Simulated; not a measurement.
**Tl$_{3}$S: distorted cells**

These are results of DFT PBE, scalar-relativistic, plane waves, PAW, not measurements.

Settings: cutoff 420 eV, Γ-centred mesh 12×12×12 on the computed 4-atom cell, Gaussian smearing of 0.10 eV; no spin polarisation.

Reference cell:

```yaml
crystal:
  lattice:
    - [-2.35097, 2.35097, 5.14280]
    - [2.35097, -2.35097, 5.14280]
    - [2.35097, 2.35097, -5.14280]
  atoms:
    - { symbol: Tl, position: [0.75000, 0.25000, 0.50000] }
    - { symbol: Tl, position: [0.25000, 0.75000, 0.50000] }
    - { symbol: Tl, position: [0.50000, 0.50000, 0.00000] }
    - { symbol: S, position: [0.00000, 0.00000, 0.00000] }
```

Each variant moves atoms of this cell by the vectors given, if any (Å), and then applies a symmetric strain (tensor components, Cartesian axes). The reference cell isn't relaxed at this level. Energies are per atom at zero smearing, counted from the lowest variant. Pressure is positive in compression.

1. strain (xx yy zz yz xz xy, %) -1.53 -1.53 -3.03 0.00 0.00 0.00
2. strain (xx yy zz yz xz xy, %) 3.65 3.65 5.15 0.00 0.00 0.00
3. strain (xx yy zz yz xz xy, %) 0.03 0.03 9.03 0.00 0.00 0.00

(1) Order the variants by energy, lowest first.

(2) Order them by pressure, highest first.

Spin–orbit coupling is left out, which can shift energies with elements as heavy as these. Spin polarisation was left out, and a magnetic state may lie lower.

Results:

(1) 1 (0.0 meV/atom), 3 (16.4 meV/atom), 2 (23.6 meV/atom).

(2) 1 (2.34 GPa), 3 (-2.01 GPa), 2 (-2.76 GPa).

Timing: 3 timed runs behind this (PBE single point; inputs of 4 atoms) took 44 to 62 s of wall time each, on one thread (processor not recorded). Launch command: `dft run input.yaml --threads 1 --pin off --max-ram 1331MiB --backend cpu --events-out ev --progress --plain --runs-dir out`. The program was a development build.
